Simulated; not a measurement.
(Be,Ca) mixing in the structure of Be

Method: DFT PBE, scalar-relativistic, plane waves, PAW. Settings: 420 eV cutoff, 8×8×8 k-mesh, Gaussian smearing of 0.10 eV, no spin polarisation.

Starting point, cell and atoms relaxed:

```
CELL_PARAMETERS angstrom
-3.75370 0.00000 2.27485
3.75370 0.00000 2.27485
0.00000 3.75370 -2.27485
ATOMIC_POSITIONS crystal
Be 0.00000 0.29815 0.29815
Be 0.50000 0.79815 0.29815
Be 0.50000 0.20185 0.70185
Be 0.00000 0.70185 0.70185
Be 0.54815 0.75000 0.79815
Be 0.04815 0.25000 0.79815
Be 0.95185 0.75000 0.20185
Be 0.45185 0.25000 0.20185
```

Ca takes some of the 8 Be sites (atoms counted from 1 in the order above); cell and atoms are relaxed within the symmetry of each ordered start. The mixing energy is per mixed site over the two end members in this structure and cell, which needn't be the stable phases, so a gain doesn't show that the mixture is stable. These are small ordered cells, not random alloys.

**Question.** Give the relaxed cell with Ca on sites 7.

**Answer.**
```
CELL_PARAMETERS angstrom
-4.11740 0.05232 2.86861
4.11740 -0.05232 2.86861
-0.05232 4.11740 -2.86861
ATOMIC_POSITIONS crystal
Be 0.93406 0.25056 0.31672
Be 0.56617 0.88267 0.31672
Be 0.56617 0.24944 0.68350
Be 0.93406 0.61733 0.68350
Be 0.49950 0.75000 0.74950
Be 0.05699 0.25000 0.80699
Ca 0.99928 0.75000 0.24928
Be 0.44378 0.25000 0.19378
```
Mixing energy 592.5 meV/site, space group Imm2 (44).

Run times: 6 of the runs behind this (PBE cell relaxation; inputs of 8 atoms) took 6.4 s to 8.4 min of wall time each (median 3.5 min), on one thread (processor not recorded). The program was a development build.
